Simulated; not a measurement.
## RaTe, relaxed from a wurtzite start to space group P6_3/mmc (read at 0.02 Å)

Method: PBE, scalar-relativistic; no spin polarisation; PAW, 600 eV, Γ-centred 4×4×4 mesh, 0.05 eV Gaussian smearing; PAW files: the program's generated set soft_2.

```
CELL_PARAMETERS angstrom
6.13642 0.00000 0.00000
-3.06821 5.31429 0.00000
0.00000 0.00000 7.21763
ATOMIC_POSITIONS crystal
Ra 0.66667 0.33333 0.06285
Ra 0.33333 0.66667 0.56285
Te 0.66667 0.33333 0.56235
Te 0.33333 0.66667 0.06235
```

This is a trial structure: the heavier alkaline earths' oxides and chalcogenides take the rock-salt structure.

The cell has space group P6_3/mmc (read at 0.01 Å). In it the stress is 0.00, 0.00, -0.08, 0.00, 0.00, 0.00 GPa, so the shape isn't fully relaxed, and the largest force component 0.007 eV/Å. Each change below starts from this cell, without further relaxation. Stress is in GPa, positive in compression, in the order xx, yy, zz, yz, xz, xy; energies are counted from the cell above.

Q: One atom was moved along a Cartesian axis, and these forces appeared. Which atom, and about how far?
```tsv
atom	Fx (eV/Å)	Fy	Fz
Ra1	0.000	0.000	-0.134
Ra2	0.000	0.000	0.028
Te3	0.000	0.000	0.086
Te4	0.000	0.000	0.019
```

A: Atom 1 (Ra) is moved by 0.05 Å along z; the energy changes by 3.5 meV per cell.

Q: What happens when atom 4 (Te) is moved by 0.20 Å along x?

A: The energy changes by 49.8 meV per cell, and the force on it along the shift is -0.508 eV/Å (−F/u = 2.54 eV/Å²). Stress: 0.20, 0.11, -0.13, 0.00, 0.00, -0.52.
```tsv
atom	Fx (eV/Å)	Fy	Fz
Ra1	0.451	-0.092	-0.006
Ra2	0.040	0.000	-0.006
Te3	0.017	-0.003	0.007
Te4	-0.508	0.095	0.006
```

Q: What stress follows from an engineering strain of 2 % in xy, atoms carried along?

A: 0.02, 0.00, -0.08, 0.00, 0.00, -0.19 GPa; the energy changes by 2.8 meV per cell.
| atom | Fx (eV/Å) | Fy | Fz |
| --- | --- | --- | --- |
| Ra1 | 0.077 | -0.003 | -0.007 |
| Ra2 | -0.077 | 0.003 | -0.007 |
| Te3 | 0.073 | -0.002 | 0.007 |
| Te4 | -0.073 | 0.002 | 0.007 |
The change of the stress over the strain gives a clamped-atom stiffness of about 9.6 GPa for this component.
In a harmonic crystal the energy would rise by V(½Cε² − σ₀ε), with σ₀ the stress of the unstrained cell, = 2.8 meV, which matches.

Q: What stress follows from an engineering strain of 2 % in yz, atoms carried along?

A: 0.00, 0.00, -0.08, -0.16, 0.00, 0.00 GPa; the energy changes by 2.3 meV per cell.
The change of the stress over the strain gives a clamped-atom stiffness of about 8.0 GPa for this component.
In a harmonic crystal the energy would rise by V(½Cε² − σ₀ε), with σ₀ the stress of the unstrained cell, = 2.3 meV, which matches.

Q: All atoms and the cell are disturbed at random:
```
CELL_PARAMETERS angstrom
5.93847 -0.00449 0.03146
-2.97312 5.37305 -0.00122
0.03701 0.01971 7.30852
ATOMIC_POSITIONS crystal
Ra 0.66768 0.33486 0.06685
Ra 0.33184 0.66057 0.56522
Te 0.66073 0.33233 0.55936
Te 0.33975 0.67224 0.05897
```
Give the energy change, the stress and the forces.

A: 38.3 meV per cell; stress 0.99, 0.11, -0.53, -0.04, -0.08, -0.19 GPa. The gap on the mesh goes from 2.03 eV to 2.08 eV.
| atom | Fx (eV/Å) | Fy | Fz |
| --- | --- | --- | --- |
| Ra1 | 0.040 | -0.144 | -0.085 |
| Ra2 | -0.116 | 0.268 | -0.054 |
| Te3 | 0.127 | -0.230 | 0.073 |
| Te4 | -0.051 | 0.107 | 0.066 |

Q: All atoms and the cell are disturbed at random:
```
CELL_PARAMETERS angstrom
6.18221 -0.00969 -0.01349
-3.09949 5.34192 0.02029
-0.01587 0.01839 7.18527
ATOMIC_POSITIONS crystal
Ra 0.67564 0.34666 0.05770
Ra 0.32032 0.65411 0.57368
Te 0.66228 0.32725 0.56090
Te 0.34176 0.67198 0.05812
```
Give the energy change, the stress and the forces.

A: 29.3 meV per cell; stress -0.07, -0.40, 0.21, -0.04, 0.04, 0.06 GPa. The gap on the mesh goes from 2.03 eV to 2.01 eV.
| atom | Fx (eV/Å) | Fy | Fz |
| --- | --- | --- | --- |
| Ra1 | 0.014 | -0.127 | 0.119 |
| Ra2 | 0.113 | 0.110 | -0.304 |
| Te3 | -0.075 | -0.034 | -0.023 |
| Te4 | -0.052 | 0.051 | 0.207 |

Kohn–Sham gaps of semilocal functionals lie under measured ones, often by a third or more. No spin–orbit coupling, a notable omission for heavy elements.

Run times: 7 timed runs behind this (PBE single point; inputs of 4 atoms) took 18 s to 2.6 min of wall time each (median 32 s), on 2 threads of Arm Neoverse V1. Launch command: `dft run input.yaml --threads 2 --pin off --max-ram 3072MiB --backend cpu --events-out ev --progress --plain --runs-dir out`. The hosts were shared, and the program was a development build.
